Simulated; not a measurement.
## Yb and Gd sharing the Yb sites of YbSi2Ni

Level of theory: PBE, collinear spin where a start has a moment, scalar-relativistic; plane waves to 420 eV (PAW set soft_2), k-mesh 4×4×4.

End member YbSi2Ni, relaxed:

```cif
data_structure
_symmetry_space_group_name_H-M 'Cmcm'
_symmetry_Int_Tables_number 63
_cell_length_a 4.0177
_cell_length_b 16.4683
_cell_length_c 3.9437
_cell_angle_alpha 90.000
_cell_angle_beta 90.000
_cell_angle_gamma 90.000
_cell_volume 260.93
loop_
_atom_site_label
_atom_site_type_symbol
_atom_site_symmetry_multiplicity
_atom_site_Wyckoff_symbol
_atom_site_fract_x
_atom_site_fract_y
_atom_site_fract_z
_atom_site_occupancy
Ni1 Ni 4 c 0.00000 0.32221 0.75000 1
Si1 Si 4 c 0.00000 0.45920 0.75000 1
Si2 Si 4 c 0.50000 0.25058 0.75000 1
Yb1 Yb 4 c 0.00000 0.10654 0.75000 1
```

The end members, relaxed in this structure: Yb: 16.31 Å³ an atom; Gd: 16.62 Å³ an atom. The 4 Yb sites of a small cell are then shared in one or more ways, and cell and atoms relax.

Task: Do the two mix?

Result: 

```json
{"sites taken": "1 Yb, 3 Gd", "mixing energy (meV a mixed site)": "14", "volume (Å³ an atom)": "16.55", "volume over the mean of the ends (%)": "0.1", "moment (μB)": "21.2"}
{"sites taken": "3 Yb, 1 Gd", "mixing energy (meV a mixed site)": "7.3", "volume (Å³ an atom)": "16.39", "volume over the mean of the ends (%)": "0.0", "moment (μB)": "7.0"}
```

Mixing costs or gains less than 20 meV a site, which is within the noise of k mesh and relaxation, so the sign isn't settled. Ideal mixing entropy is worth up to 18 meV a site at 300 K and 60 meV at 1000 K, so the crystal should mix when hot, while all values are positive, and a gap in mixing near room temperature isn't ruled out.

One relaxed mixed cell (YbGd3Si8Ni4):

```
mixed
1.0
     4.0345   -0.0008    3.9904
     4.0344   -0.0007   -3.9903
     2.0157    8.2255    0.0000
Ni Si Gd Yb
4 8 3 1
Direct
  0.7136 0.9626 0.6427
  0.2126 0.4617 0.6458
  0.2849 0.0336 0.3578
  0.7848 0.5337 0.3577
  0.6435 0.8924 0.9199
  0.1449 0.3938 0.9216
  0.3539 0.1021 0.0824
  0.8533 0.6029 0.0823
  0.4975 0.7462 0.5001
  0.0010 0.2498 0.4998
  0.4977 0.2500 0.4999
  0.0010 0.7467 0.4998
  0.8204 0.0693 0.2153
  0.1775 0.9270 0.7862
  0.6781 0.4263 0.7863
  0.3211 0.5700 0.2125
```

Caveats: 4f shell without a U, which puts 4f levels too near the Fermi level; Gd without a U keeps its half-filled shell, but its 4f levels lie too near the Fermi level; a metal with Cr, Mn, Fe, Co or Ni was run without spin, and may be magnetic; open f or d shells may hold a state above the lowest; a small cell repeats its arrangement periodically, so this isn't a truly random crystal; the end members kept the symmetry of the structure while the mixed cells were free to distort, which can lower these; an end member made by putting another element on the site need not exist, and other phases weren't compared.

Wall time of the runs, where recorded: PBE single point (2 runs, 16 atoms), 8.2 to 34 s each; PBE cell relaxation (4 runs, 8 to 16 atoms), 75 s to 8.9 min each. They ran on 8 threads of Arm Neoverse V1. Launch command: `dft run input.yaml --threads 8 --pin off --max-ram 14336MiB --backend cpu --events-out ev --progress --plain --runs-dir out`. The times give a sense of scale, and aren't a controlled comparison. The hosts were shared with other jobs. The program was a development build.
